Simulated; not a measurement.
A starting guess for NiSb:

```yaml
crystal:
  lattice:
    - [3.11977, 0.00000, 0.00000]
    - [0.00000, 3.11977, 0.00000]
    - [0.00000, 0.00000, 3.11977]
  atoms:
    - { symbol: Ni, position: [0.00000, 0.00000, 0.00000] }
    - { symbol: Sb, position: [0.50000, 0.50000, 0.50000] }
```

Spin-polarised; directions of the starting spins, atom by atom: ↑ 0.

What pressure does plane-wave PAW PBEsol find here?

13.6 GPa.

Cell and atoms are relaxed under the start's symmetry. What changes?

The volume grows by 9.6 % and the energy changes by -57 meV/atom; space group Pm-3m. Structure at the end of this first relaxation, on a coarse k-mesh:
```yaml
crystal:
  lattice:
    - [3.21634, 0.00000, 0.00000]
    - [0.00000, 3.21634, 0.00000]
    - [0.00000, 0.00000, 3.21634]
  atoms:
    - { symbol: Ni, position: [0.00000, 0.00000, 0.00000] }
    - { symbol: Sb, position: [0.50000, 0.50000, 0.50000] }
```

A made-up cell: these elements were put on the sites of a structure type; neither database checked (COD, Materials Project) lists it. COD files the formula under space group No. 194. Its standing as an ambient phase is unchecked. Symmetry was held in the PBEsol relaxation; whether a distortion lowers the energy is not shown. The workflow began spin-polarised and lost its moments. Scalar-relativistic: spin–orbit coupling is off unless named, which matters more the heavier the elements.

Potentials: the earlier of the program's two PAW sets. The files were generated under PBE; for other functionals the program regenerates the frozen cores, and for LDA and PBEsol the local potential too.
